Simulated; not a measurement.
Bi-209 nuclear quadrupole resonance in Bi4Te3

Cell: a COD entry, taken as it stands.

Space group R-3m:H (No. 166); a = 4.4510, c = 41.8880 Å, γ = 120.00°.

```
site  Wyckoff  site symmetry       x       y       z
 Bi1       6c             3m  0.0000  0.0000  0.7172
 Bi3       6c             3m  0.0000  0.0000  0.1460
 Te5       3a            -3m  0.0000  0.0000  0.0000
 Te6       6c             3m  0.0000  0.0000  0.4260
```

One atom of each set is listed; the run and its k-mesh use a cell of 7 atoms with edges of 14.20, 14.20, 14.20 Å.

Computed with an electronic-structure code: DFT, PBE, plane waves and PAW, scalar-relativistic, 420 eV cutoff, Γ-centred 11×11×11 k-points, Fermi–Dirac smearing 0.02 eV.

Bi-209: I = 9/2, Q = -516.0 mb (year-2017 value). Static lattice, zero field.

Sites with a gradient: Bi1 (2 atoms; 6 Te at 3.12–3.33 Å); Bi3 (2 atoms; 3 Bi at 3.10 Å, 3 Te at 3.40 Å).

Question: The simulated spectrum has lines at 1.85, 3.23, 3.70, 5.55, 6.47, 7.40, 9.70, 12.9 MHz. Sort them into the sets that belong together, and say which site each set most likely comes from.

Answer: For I = 9/2 and η = 0 the lines are |C_Q|/24 times 1, 2, 3 and 4; η shifts the lowest up most. Bi1: 1.85, 3.70, 5.55, 7.40 MHz (|C_Q| = 44.4 MHz, η = 0.00). Bi3: 3.23, 6.47, 9.70, 12.9 MHz (|C_Q| = 77.6 MHz, η = 0.00).

The sites follow from the calculation. An axis of threefold or higher order runs through Bi1 and Bi3, so V_zz lies along it and η is zero.

The largest force is 0.4 eV/Å, so the atoms aren't at the calculated equilibrium and relaxing them would move these values. The run finds no gap above 0.1 eV (a metal, or nearly one), so the gradients can move by 10 % or more with the k-mesh. Spin–orbit coupling is left out, which by the program's warning shifts gradients at and beside heavy atoms such as Bi by some per cent, and by up to a factor of two. Newer work puts Q(²⁰⁹Bi) near −420 mb, which would lower these couplings by about a fifth.

The run behind this (7 atoms in its input) took 2.7 min of wall time on one thread of Intel Xeon Platinum 8259CL (Skylake/Cascade Lake), with a peak memory of 1.6 GiB. The command was `dft run input.yaml --threads 1 --pin off --max-ram 3072MiB --backend cpu --events-out ev --progress --plain --runs-dir out`. The host was shared, so the time is rough. The program was a development build.
